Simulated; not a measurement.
Input:

Input:
```yaml
crystal:
  lattice:
    - [1.6084374971, -2.2793539433, 0.0]
    - [1.6084374971, 2.2793539433, 0.0]
    - [0.0, 0.0, 4.5687972327]
  atoms:
    - { symbol: Nb, position: [0.0, 0.0, 0.0] }
    - { symbol: W, position: [0.5, 0.5, 0.5] }
kpoints:
  mp_grid: { grid: [15, 15, 9] }
  band_path:
    path:
      - [[0.0, 0.0, 0.0], [-0.5, 0.5, 0.0], [-0.3744872433, 0.6255127567, 0.0]]  # Γ-Y-C_0
      - [[0.3744872433, 0.3744872433, 0.0], [0.0, 0.0, 0.0], [0.0, 0.0, 0.5], [0.3744872433, 0.3744872433, 0.5]]  # Σ_0-Γ-Z-A_0
      - [[-0.3744872433, 0.6255127567, 0.5], [-0.5, 0.5, 0.5], [-0.5, 0.5, 0.0]]  # E_0-T-Y
      - [[0.0, 0.0, 0.0], [0.0, 0.5, 0.0], [0.0, 0.5, 0.5], [0.0, 0.0, 0.5], [-0.5, 0.5, 0.5]]  # Γ-S-R-Z-T
    npoints: 10
hamiltonian:
  xc: r2scan
  pseudopotentials: { kind: paw }
scf:
  n_extra_bands: 8
  convergence: { dr2_threshold: 0.0000000001 }
  occupations: { method: gaussian, width: 0.1 }
checkpoint: { write: metal.run }
output:
  forces: true
  stress: true
  eigenvalues: true
  cutoff_correction: 700 eV
  dos:
    e_range: [-15.0, 12.0]
    de: 0.05
    nscf_kmesh: { grid: [23, 23, 14] }
    projected: { site_lists: { cell: [Nb, W] } }
```

Output (shortened):

```
Pseudopotential: Nb, paw, valence charge 13
Pseudopotential: W, paw, valence charge 14
Functional definition: r2SCAN
Crystal: 2 atoms, lattice volume = 33.500 Å³
Basis set: ecut = 500 eV, 857 PW (Γ), exchange–correlation on 96×96×144 points (64 copies of the dense FFT grid, shifted against one another)
Bands: 22, of which v1, the nominal top of the filled ones, is band 14 counted from 1 (13 counted from 0)
Symmetry: 8 space group operations
Space group: Cmmm (ITA 65), of the structure as read, at distance tolerance 3.2e-5 Å
k-points: 320 of 2025
SCF iter   1: F=—  HF=-14961.011823 eV  |F-HF|=—  |Δ(HF+E_count)|=         —  Δρ=1.18e-2  dr2=1.02e-1  dr2_τ=6.26e-2  ethr=1.77e-3  ⟨swp⟩=5.0  Hψ=34175  notcnv=0  defer=40
preconditioner: auto → none
SCF iter   2: F=—  HF=-14961.012987 eV  |F-HF|=—  |Δ(HF+E_count)|=   1.16e-3  Δρ=3.82e-3  dr2=1.22e-3  dr2_τ=3.53e-3  ethr=3.76e-4  ⟨swp⟩=1.1  Hψ=9633  notcnv=0  defer=262
SCF iter   3: F=—  HF=-14961.014255 eV  |F-HF|=—  |Δ(HF+E_count)|=   1.27e-3  Δρ=1.90e-3  dr2=3.27e-4  dr2_τ=6.82e-5  ethr=4.52e-6  ⟨swp⟩=2.5  Hψ=9654  notcnv=0  defer=262
SCF iter   4: F=—  HF=-14961.014459 eV  |F-HF|=—  |Δ(HF+E_count)|=   2.04e-4  Δρ=3.12e-4  dr2=8.62e-5  dr2_τ=5.65e-6  ethr=1.21e-6  ⟨swp⟩=2.2  Hψ=8412  notcnv=0  defer=262
SCF iter   5: F=—  HF=-14961.014451 eV  |F-HF|=—  |Δ(HF+E_count)|=   7.88e-6  Δρ=5.82e-5  dr2=1.01e-6  dr2_τ=7.40e-8  ethr=3.19e-7  ⟨swp⟩=1.0  Hψ=6250  notcnv=0  defer=262
SCF iter   6: F=—  HF=-14961.014451 eV  |F-HF|=—  |Δ(HF+E_count)|=   3.51e-7  Δρ=1.46e-5  dr2=1.45e-7  dr2_τ=5.36e-9  ethr=3.73e-9  ⟨swp⟩=2.1  Hψ=7982  notcnv=0  defer=262
SCF iter   7: F=—  HF=-14961.014451 eV  |F-HF|=—  |Δ(HF+E_count)|=   1.04e-9  Δρ=5.65e-6  dr2=3.44e-8  dr2_τ=1.80e-9  ethr=5.38e-10  ⟨swp⟩=2.2  Hψ=7988  notcnv=0  defer=262
SCF iter   8: F=—  HF=-14961.014451 eV  |F-HF|=—  |Δ(HF+E_count)|=   3.64e-9  Δρ=1.71e-6  dr2=3.01e-9  dr2_τ=1.53e-11  ethr=1.27e-10  ⟨swp⟩=1.0  Hψ=6246  notcnv=0  defer=262
SCF iter   9: F=-14961.014451 eV  HF=-14961.014451 eV  |F-HF|=3.09e-11  |Δ(HF+E_count)|=  3.67e-10  Δρ=1.92e-7  dr2=3.45e-11  dr2_τ=7.26e-13  ethr=1.00e-12  ⟨swp⟩=8.6  Hψ=31050  notcnv=0
SCF 1 converged in 9 iterations: F = -14961.014451 eV  dr2 = 3.45e-11
NSCF: frozen V_eff on 114 k-points
NSCF: frozen V_eff on 1152 k-points
SCF converged after 9 iterations
Free energy (F): -14961.014451 eV
Harris-Foulkes:  -14961.014451 eV  (|F-HF|=3.09e-11)
Internal energy: -14961.007948 eV  (E = F + TS)
E sigma→0 (E₀):  -14961.011200 eV
Entropy (-TS):   -0.006503 eV (-3.252 meV/atom)
Estimated correction to a cutoff of 700 eV: -0.007239 eV
Fermi energy:    19.830287 eV
--- Per-component energies (eV) ---
  E_band       = -172.929078
  E_kinetic    = 845.372757
  E_local      = -1290.686522  (includes V_loc(G=0)·N_el)
  E_nonlocal   = 120.925886
  E_hartree    = 430.851343
  E_xc         = -418.991156
  E_vxc        = -497.213335  (∫ρ·V_xc dr)
  E_paw        = -11683.409940  (= ΣΔE_a)
  E_vpaw       = -241.448358  (= ΣTr[D̂ρ^β])
  E_aug_tail   = -0.000043  (compensation charges beyond the density's cutoff)
  E_vtau       = 28.417840  (kinetic-family band-sum trace: ∫τ·v_τ [+ j·A + Jᵃ·Aᵃ] dr)
  E_ewald      = -2964.289892
  E_core_change = -0.780379  (= ΣΔE_core)
  E_smearing   = -0.006503  (= −TS)
  E_closure    = 0.000000  (closes the sum)
  Σ components = -14961.014451   (vs F -14961.014451, Δ=0.00e0)
  [band-id]    e_kinetic+e_local+e_nonlocal+2·e_hartree+e_vxc+e_vpaw+e_augmentation_tail+e_vtau = -172.929090   (vs E_band -172.929078, Δ=-1.20e-5)
--- Forces (eV/Å), atoms counted from 1 ---
  atom   1  Nb     0.00000000     0.00000000     0.00000000
  atom   2  W      0.00000000     0.00000000     0.00000000
  max |Σ_I F_I| component: 0.0 eV/Å
--- Stress (GPa, compression-positive) ---
        0.004286       0.000000       0.000000
        0.000000      -0.000707       0.000000
        0.000000       0.000000      -0.004544
  P = ⅓ Tr σ = -0.0003 GPa (-0.003 kbar)
--- Band table (eV; the first three rows and the last of 320) ---
  k-point 0: bands = ["-55.3824", "-36.1251", "-19.0944", "-18.6587", "-18.4456", "-11.4656", "-10.9052", "-10.6589", "11.8294", "15.1625", "17.4203", "19.7725", "19.8025", "19.8661", "21.6681", "22.9493", "23.1667", "23.5594", "24.2906", "26.7698", "32.2806", "32.6083"]
  k-point 1: bands = ["-55.3824", "-36.1254", "-19.0882", "-18.6583", "-18.4456", "-11.4792", "-10.9068", "-10.6589", "11.9644", "15.2052", "17.4707", "19.7517", "19.7810", "19.9404", "21.2746", "22.8913", "23.1572", "23.5059", "24.2390", "26.3930", "32.4964", "32.9810"]
  k-point 2: bands = ["-55.3823", "-36.1264", "-19.0724", "-18.6573", "-18.4455", "-11.5139", "-10.9106", "-10.6588", "12.3430", "15.3044", "17.6159", "19.5498", "19.6569", "20.3478", "20.4476", "22.6455", "23.1346", "23.3752", "24.1124", "25.4526", "33.1013", "33.9729"]
  k-point 319: bands = ["-55.2795", "-35.8264", "-19.4292", "-19.0595", "-18.8695", "-12.1488", "-11.5186", "-11.2707", "15.9520", "16.5130", "16.9143", "17.8049", "19.6838", "20.8029", "21.0093", "21.9245", "25.8025", "26.4753", "27.1720", "28.5667", "31.1168", "32.7722"]
```

Cost: around 90 core-seconds (rough) on shared cores.

The workflow started from a Materials Project entry (that database holds measured and hypothetical structures alike); the Crystallography Open Database copy checked does not list it. With Nb and W taken as one species the cell has the higher symmetry Im-3m, so it may be an ordered model of a mixed-site phase. Its standing as an ambient phase is unchecked. Symmetry was held in the r²SCAN relaxation; whether a distortion lowers the energy is not shown. No spin polarisation was allowed. Spin–orbit coupling is left out wherever it is not named.

Potentials: the later of the program's two PAW sets.

The program is a plane-wave DFT code.
